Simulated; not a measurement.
LaWN$_{3}$ (space group R3c). The slice is one period of a (-1 0 1 2) plane (indices of the conventional cell) through atoms, with edges u (5.62 Å) and v (5.65 Å, at 90° to u); positions are given as fractions (u, v). Atoms: La at (0.00, 0.00); La at (0.50, 0.50); N at (0.03, 0.45), 0.1 Å off the plane; N at (0.53, 0.05), 0.1 Å off the plane.

Calculation: PBEsol (plane waves to 420 eV, PAW, scalar-relativistic). k mesh 7×7×7. Near the nuclei the fields are pseudised (PAW); where an atom keeps semicore shells as valence, they peak there. LaWN3 is run without spin polarisation. LaWN3 was relaxed with its symmetry unable to fall. Spin-orbit coupling is left out, though W is heavy. This structure of LaWN3 comes from the Materials Project and wasn't matched to a measured cell, so whether it has been observed is unchecked.

| v \ u | 0.00 | 0.12 | 0.25 | 0.38 | 0.50 | 0.62 | 0.75 | 0.88 |
|---|---|---|---|---|---|---|---|---|
| 0.88 | 0.011 | 0.009 | 0.002 | 0.004 | 0.020 | 0.010 | 0.002 | 0.005 |
| 0.75 | 0.003 | 0.003 | 0.004 | 0.002 | 0.003 | 0.003 | 0.004 | 0.002 |
| 0.62 | 0.020 | 0.010 | 0.002 | 0.005 | 0.011 | 0.009 | 0.002 | 0.004 |
| 0.50 | 0.136 | 0.087 | 0.012 | 0.009 | 0.000 | 0.007 | 0.003 | 0.029 |
| 0.38 | 0.121 | 0.087 | 0.010 | 0.005 | 0.007 | 0.009 | 0.004 | 0.022 |
| 0.25 | 0.017 | 0.013 | 0.004 | 0.005 | 0.017 | 0.013 | 0.004 | 0.005 |
| 0.12 | 0.007 | 0.009 | 0.004 | 0.022 | 0.121 | 0.087 | 0.010 | 0.005 |
| 0.00 | 0.000 | 0.007 | 0.003 | 0.029 | 0.136 | 0.087 | 0.012 | 0.009 |

Values: density of the highest valence band (whole band, smooth part) in e/Å³. 

**Question.** Around which element is the density of the highest valence band (whole band, smooth part) largest on this plane?

**Answer.** N. Mean over a disc round each atom, of radius 0.45 times the shortest bond: N 0.084, La 0.007 e/Å³.
